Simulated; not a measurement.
**Tl3CO3F: ¹⁷O nuclear quadrupole resonance**

Cell: a Materials Project structure (computed, not necessarily an observed phase), taken as it stands.

```cif
data_Tl3CO3F
_symmetry_space_group_name_H-M 'P2_1/m'
_symmetry_Int_Tables_number 11
_cell_length_a 7.6287
_cell_length_b 6.2497
_cell_length_c 7.6453
_cell_angle_alpha 90.000
_cell_angle_beta 119.892
_cell_angle_gamma 90.000
loop_
_atom_site_label
_atom_site_type_symbol
_atom_site_symmetry_multiplicity
_atom_site_Wyckoff_symbol
_atom_site_fract_x
_atom_site_fract_y
_atom_site_fract_z
Tl1 Tl 2 e 0.3343 0.2500 0.5831
Tl2 Tl 2 e 0.0845 0.7500 0.2493
Tl5 Tl 2 e 0.7466 0.2500 0.1664
C C 2 e 0.3288 0.2500 0.1669
O9 O 2 e 0.3063 0.2500 0.9862
O10 O 2 e 0.1703 0.2500 0.1899
O11 O 2 e 0.5097 0.2500 0.3248
F F 2 c 0.0000 0.0000 0.5000
```

One atom of each set is listed.

Computed with an electronic-structure code: DFT, r2SCAN, plane waves and PAW, scalar-relativistic, 500 eV cutoff, Γ-centred 4×4×4 k-points, Fermi–Dirac smearing 0.02 eV.

¹⁷O: I = 5/2, Q = -25.58 mb (year-2017 value). Static lattice, zero field.

(1) Predict the zero-field ¹⁷O lines of each site.

Answers

(1) For I = 5/2 and η = 0 the lines are 3|C_Q|/20 and twice that; η pulls their ratio below 2. At large η the states mix, and weaker lines appear at sums of the main ones; lines under 5 % of the strongest are left out.

```json
{"site": "O9", "atoms": "2", "V_zz (10²¹ V/m²)": "11.45", "C_Q (MHz)": "-7.08", "η": "0.79", "line frequencies (MHz)": "1.63, 1.94, 3.57"}
{"site": "O10", "atoms": "2", "V_zz (10²¹ V/m²)": "11.46", "C_Q (MHz)": "-7.09", "η": "0.79", "line frequencies (MHz)": "1.62, 1.94, 3.56"}
{"site": "O11", "atoms": "2", "V_zz (10²¹ V/m²)": "11.44", "C_Q (MHz)": "-7.07", "η": "0.80", "line frequencies (MHz)": "1.63, 1.93, 3.57"}
```

The largest force is 0.7 eV/Å, so the atoms aren't at the calculated equilibrium and relaxing them would move these values.

Hardware: 1 thread of Intel Xeon Platinum 8259CL CPU @ 2.50GHz (Skylake/Cascade Lake) (x86_64; 36 cores open to the job, memory cap 2.5 GiB, no GPU), a shared host with a load of 0.5 a core. Wall time 2.4 min, CPU time 2.4 min, peak memory 1.8 GiB.
